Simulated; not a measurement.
ReSiB:
```cif
data_B4Re4Si4
_chemical_formula_sum 'Si4 B4 Re4'
_space_group_name_H-M_alt 'Cmcm'
_space_group_IT_number 63
_space_group_name_Hall '-C 2c 2'
_cell_length_a 3.05416
_cell_length_b 13.86298
_cell_length_c 3.12052
_cell_angle_alpha 90.000
_cell_angle_beta 90.000
_cell_angle_gamma 90.000
loop_
_space_group_symop_operation_xyz
  'x, y, z'
  '-x, -y, -z'
  '-x, -y, z+1/2'
  'x, y, -z+1/2'
  'x, -y, -z'
  '-x, y, z'
  '-x, y, -z+1/2'
  'x, -y, z+1/2'
  'x+1/2, y+1/2, z'
  '-x+1/2, -y+1/2, -z'
  '-x+1/2, -y+1/2, z+1/2'
  'x+1/2, y+1/2, -z+1/2'
  'x+1/2, -y+1/2, -z'
  '-x+1/2, y+1/2, z'
  '-x+1/2, y+1/2, -z+1/2'
  'x+1/2, -y+1/2, z+1/2'
loop_
_atom_site_label
_atom_site_type_symbol
_atom_site_symmetry_multiplicity
_atom_site_Wyckoff_symbol
_atom_site_fract_x
_atom_site_fract_y
_atom_site_fract_z
_atom_site_occupancy
Si1 Si 4 c 0.00000 0.29818 0.25000 1
B1 B 4 c 0.00000 0.47944 0.25000 1
Re1 Re 4 c 0.00000 0.11620 0.25000 1
```
(The calculation used a cell of 6 atoms; values per cell refer to that cell.)

Relaxed at zero pressure with r²SCAN in a plane-wave PAW code.

**Question.** The volume is raised by 9 % and shape and atoms relax at that volume. What pressure results, and how do the axes share the change?

**Answer.** -16.5 GPa; a 2.6 %, b 3.4 %, c 2.7 %; the energy rises by 56 meV/atom.

**Question.** Give the new structure.

**Answer.** 
Space group Cmcm (No. 63); a = 3.1326 Å, b = 14.3397 Å, c = 3.2060 Å, α = β = γ = 90.00°

| atom | site | symmetry | x | y | z |
|---|---|---|---|---|---|
| Si | 4c | m2m | 0.0000 | 0.2990 | 0.2500 |
| B | 4c | m2m | 0.0000 | 0.4849 | 0.2500 |
| Re | 4c | m2m | 0.0000 | 0.1195 | 0.2500 |

The phase is kept; no other phase was compared at this pressure.

The start of the workflow was typed in or built on a structure type; neither database checked (COD, Materials Project) lists it. Whether it is the stable phase at ambient conditions was not checked. The cell was relaxed with r²SCAN under the symmetry of its start; its stability against distortions is not shown here. The run is not spin-polarised. Spin–orbit coupling is left out wherever it is not named.

Potentials: the earlier of the program's two PAW sets. The files were generated under PBE; for other functionals the program regenerates the frozen cores, and for LDA and PBEsol the local potential too.
